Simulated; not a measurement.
SiC in space group P6_422 (No. 181; Si on 3c, C on 3d) at seven volumes, plane-wave PAW PBEsol, shape and atoms relaxed at each. One row is withheld.

| V (Å³/atom) | P (GPa) | gap on the k-mesh (eV) |
|---|---|---|
| 8.680 | 26.07 | 0.59 |
| 8.966 | 16.08 | 0.66 |
| 9.252 | 7.45 | 0.71 |
| 9.538 | 0.00 | 0.77 |
| 9.824 | ? | ? |
| 10.110 | -11.96 | 0.85 |
| 10.396 | -16.72 | 0.89 |

**Question.** Fit the shown pressures and predict the withheld one.

**Answer.** P = (3/2)B₀(x^(7/2) − x^(5/2))[1 + (3/4)(B′ − 4)(x − 1)] with x = (V₀/V)^(2/3). Least squares on the six rows gives V₀ = 9.538 Å³/atom, B₀ = 230 GPa, B′ = 3.91. At V = 9.824, x = 0.9805 and P = -6.41 GPa. The run itself gave -6.42 GPa.

**Question.** Do the same for the gap.

**Answer.** A parabola in y = ln(V/V₀) gives E_g = 0.77 + (1.6)y + (-2)y² eV; at y = 0.0295 that is 0.81 eV. The run gave 0.81 eV.

The start of the workflow was typed in or built on a structure type; neither database checked (COD, Materials Project) lists it. It is not the phase usual at ambient conditions (space group No. 186, 216). Symmetry was held in the PBEsol relaxation; phonons on a q-mesh show no instability. Its formation energy is positive at this level, so this hypothetical phase is at best metastable against the elements.

Potentials: the later of the program's two PAW sets.
